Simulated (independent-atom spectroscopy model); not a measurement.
X-ray reflectivity of Ga₂O₃ / InSb / InP

Simulated: specular X-ray reflectivity by Parratt recursion with Névot-Croce roughness and Henke factors; no beam divergence or background; θ is the grazing angle of incidence, not 2θ. Photon energy 10000 eV; layers from the top.

| layer | density (g/cm³) | thickness (nm) | roughness of its top (nm) |
| --- | --- | --- | --- |
| Ga₂O₃ | 5.13 | 4.24 | 0.11 |
| InSb | 5.73 | 3 | 0.25 |
| InP | 4.81 | substrate | 0.87 |

(θ (°), log₁₀ R): (0.100, -0.01), (0.150, -0.02), (0.200, -0.04), (0.250, -0.38), (0.300, -0.96), (0.350, -1.38), (0.400, -1.77), (0.450, -2.16), (0.500, -2.52), (0.550, -2.78), (0.600, -2.89), (0.650, -2.94), (0.700, -2.98), (0.750, -3.04), (0.800, -3.12), (0.850, -3.23), (0.900, -3.35), (0.950, -3.47), (1.000, -3.58), (1.050, -3.69), (1.100, -3.79), (1.150, -3.89), (1.200, -3.99), (1.250, -4.09), (1.300, -4.19), (1.350, -4.28), (1.400, -4.35), (1.450, -4.40), (1.500, -4.43), (1.550, -4.45), (1.600, -4.47), (1.650, -4.50), (1.700, -4.53), (1.750, -4.58), (1.800, -4.63), (1.850, -4.70), (1.900, -4.77), (1.950, -4.85), (2.000, -4.93), (2.050, -5.00)

The reflectivity stays below one half from 0.25° on. Away from its ends the grid shows no minima deeper than 0.02 in log₁₀ R, and log₁₀ R is -5.0 at 2.05°.
